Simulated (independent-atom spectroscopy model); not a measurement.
## Ti₃Se₄: electron backscattering and penetration

Material: Ti₃Se₄, density 5.026 g/cm³ (from a DFT-relaxed cell). Monte Carlo simulation with 6000 electron tracks, free-atom Dirac elastic cross sections and the Joy-Luo stopping power; no straggling, secondaries or channelling.

Beam tilt 0° from the normal.

```csv
beam (keV),backscatter coefficient,mean exit energy / beam energy,depth holding 99 % of tracks (nm),median deposition depth (nm),radius holding 90 % of exits (nm)
5,0.31,0.69,200,61,100
15,0.31,0.69,1200,360,660
20,0.31,0.68,1900,590,1100
```

Run: 1.5 s of CPU time on 1 thread of Intel(R) Xeon(R) Processor @ 2.60GHz (shared host), peak memory 0.87 GiB.
